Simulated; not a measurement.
ZnS (wurtzite, P6_3mc) under volume change, plane-wave PAW LDA, shape and atoms relaxed at each volume.

| V (Å³/atom) | E − E(relaxed) (meV/atom) | P (GPa) | gap on the k-mesh (eV) |
|---|---|---|---|
| 16.912 | 47.8 | 9.98 | 2.61 |
| 17.470 | 20.0 | 6.09 | 2.47 |
| 18.027 | 4.7 | 2.80 | 2.33 |
| 18.585 | 0.0 | 0.00 | 2.19 |
| 19.143 | 4.3 | -2.39 | 2.05 |
| 19.700 | … | … | … |
| 20.258 | … | … | … |

### Question
Some entries are withheld; supply them.

### Answer

- 19.700, E − E(relaxed) (meV/atom): 16.2
- 19.700, P (GPa): -4.41
- 19.700, gap on the k-mesh (eV): 1.92
- 20.258, E − E(relaxed) (meV/atom): 34.6
- 20.258, P (GPa): -6.12
- 20.258, gap on the k-mesh (eV): 1.80

### Question
What does a third-order Birch–Murnaghan fit give for V₀, B₀ and B′?

### Answer
V₀ = 18.58 Å³/atom, B₀ = 85.9 GPa, B′ = 4.4.

### Question
How does the gap respond to pressure near equilibrium?

### Answer
dE_g/d ln V ≈ -4.5 eV, so dE_g/dP = −(dE_g/d ln V)/B₀ ≈ 52 meV/GPa (for the gap sampled on this mesh).

Symmetry was held in the LDA relaxation.

Potentials: the earlier of the program's two PAW sets. The files were generated under PBE; for other functionals the program regenerates the frozen cores, and for LDA and PBEsol the local potential too.
